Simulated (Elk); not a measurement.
CsMg3: levels along high-symmetry lines

```yaml
crystal:
  lattice:
    - [3.75260, 0.00000, 0.00000]
    - [0.00000, 4.90076, 0.00000]
    - [0.00000, 0.00000, 8.43452]
  atoms:
    - { symbol: Cs, position: [0.50000, 0.00000, 0.13759] }
    - { symbol: Mg, position: [0.00000, 0.00000, 0.66419] }
    - { symbol: Mg, position: [0.00000, 0.50000, 0.44918] }
    - { symbol: Mg, position: [0.50000, 0.50000, 0.74904] }
```

Atom numbers follow the list: Cs1, Mg2, Mg3, Mg4.

The cell is the one relaxed in the Materials Project (mp-1016231), not relaxed further here; entries there can be hypothetical.

No spin–orbit coupling, which matters for the heavy atoms here.

These are results of Elk 11.2.3 with local patches, DFT, PBE, all-electron APW+lo, Dirac cores, scalar-relativistic bands, not measurements.

The runs use a Γ-centred 9×7×4 k mesh, Fermi–Dirac smearing of 0.0272 eV, R·Kmax = 8 on the mean sphere radius, lmax = 10, no spin polarisation; local orbitals for empty d or f shells were added to the species files; no run of a second program bears this one out, and levels, gaps and moments can depend on Elk's basis and start.

Points in fractions of the reciprocal vectors of this cell: Γ (0, 0, 0), X (0.5, 0, 0), S (0.5, 0.5, 0), Y (0, 0.5, 0), Z (0, 0, 0.5), U (0.5, 0, 0.5), R (0.5, 0.5, 0.5), T (0, 0.5, 0.5). The path joins them by straight lines in the order Γ–X–S–Y–Γ–Z–U–R–T; legs that retrace an earlier one aren't tabulated. Energies are in eV from the Fermi level.

Question: List the levels at U between -5 and 5 eV.

Answer: -3.14, -2.44, -0.37, -0.30, 1.12, 2.12, 2.50, 2.51, 2.75, 3.12, 3.25, 4.12, 4.45.

Question: List the levels at Z between -5 and 5 eV.

Answer: -3.01, 0.11, 0.20, 0.88, 1.43, 1.74, 2.99, 3.67, 4.13, 4.17.

Question: List the levels at Y between -5 and 5 eV.

Answer: -4.19, -3.54, -1.84, -0.11, 0.47, 1.19, 2.87, 3.64, 4.96.

Question: What is the band gap?

Answer: none: with an odd electron count and no spin polarisation the bands can't all be full, a metal in this set-up (spin order or a larger cell could open a gap).

Run time: the Elk run behind this (4 atoms in its input) needed 36 min of wall time on one thread of Arm Neoverse N1. Command: `OMP_NUM_THREADS=1 elk`. The host was shared, so the time is rough.
